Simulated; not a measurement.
Phonons of HgO (space group P3_121) at Γ, M = (0.5, 0.0, 0.0), A = (0.0, 0.0, 0.5), L = (0.5, 0.0, 0.5).

HgO (space group P3_121)

```
CELL_PARAMETERS angstrom
      3.52140     0.00000     0.00000
     -1.76070     3.04963     0.00000
      0.00000     0.00000     8.61655
ATOMIC_POSITIONS crystal
  Hg 0.00000 0.24616 0.16667
  Hg 0.75384 0.75384 0.50000
  Hg 0.24616 0.00000 0.83333
  O  0.00000 0.53463 0.66667
  O  0.46537 0.46537 0.00000
  O  0.53463 0.00000 0.33333
```

Level of theory: LDA (plane waves to 420 eV, PAW, scalar-relativistic). DFPT wavenumbers on a 8×8×4 k mesh, in cm⁻¹; i marks imaginary ones, q is in fractions of the reciprocal vectors of the cell shown, and the three acoustic modes at Γ are left out. The non-analytic (LO-TO) term is not included, so polar modes at Γ have their transverse values. HgO was relaxed with its symmetry unable to fall. Spin-orbit coupling is left out, though Hg is heavy. This structure of HgO comes from the Materials Project and wasn't matched to a measured cell, so whether it has been observed is unchecked; the measured ambient cells at hand have space group No. 62.

| q | wavenumbers (cm⁻¹) |
|---|---|
| Γ | 38, 53 (×2), 63, 108 (×2), 138, 165 (×2), 387, 447 (×2), 575, 587 (×2) |
| M = (0.5, 0.0, 0.0) | 34, 38, 46, 67, 73, 81, 87, 98, 107, 169, 200, 215, 432, 475, 475, 534, 558, 589 |
| A = (0.0, 0.0, 0.5) | 21 (×2), 24, 25, 52 (×2), 76 (×2), 138, 156, 165 (×2), 405 (×2), 477, 557, 626 (×2) |
| L = (0.5, 0.0, 0.5) | 32, 45, 49, 50, 74, 79, 87, 99, 121, 175, 191, 209, 436, 462, 493, 516, 577, 579 |

Highest mode: 626 cm⁻¹ at A = (0.0, 0.0, 0.5).
